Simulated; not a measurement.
Polymorphs of SnO, each relaxed with the unnamed program at the LDA level (PAW):

A: R3m
a = 3.305 Å, b = 3.305 Å, c = 11.135 Å, α = 90.00°, β = 90.00°, γ = 120.00°

```tsv
atom	site	symmetry	x	y	z
Sn	3a	3m	0.0000	0.0000	0.7861
O	3a	3m	0.0000	0.0000	0.2139
```

B: Pmn2_1
a = 3.292 Å, b = 5.678 Å, c = 3.706 Å, α = 90.00°, β = 90.00°, γ = 90.00°

```tsv
atom	site	symmetry	x	y	z
Sn	2a	m..	0.0000	0.2359	0.5347
O	2a	m..	0.5000	0.1179	0.2153
```

Problem. Rank these by energy per atom at 0 K (lowest first), as LDA gives it.

Solution. B (+0 meV/atom), A (+262 meV/atom)

Problem. Give each one's gap.

Solution. A no gap; B 1.19 eV.

Constructed cells (a structure type filled with these elements, in neither database checked): A. Not the usual ambient phase: A; B. Weakly bound layers, chains or molecules computed without a dispersion correction, so cells and soft constants are ill determined: B. All cells were relaxed under the symmetry of their starts (and spin orders); stability against distortions was not tested throughout. Scalar-relativistic: spin–orbit coupling is off unless named, which matters more the heavier the elements.

Energies hold the estimated change up to a 700 eV cutoff; steps of a few meV lie near the error of the meshes.

Potentials: the later of the program's two PAW sets.
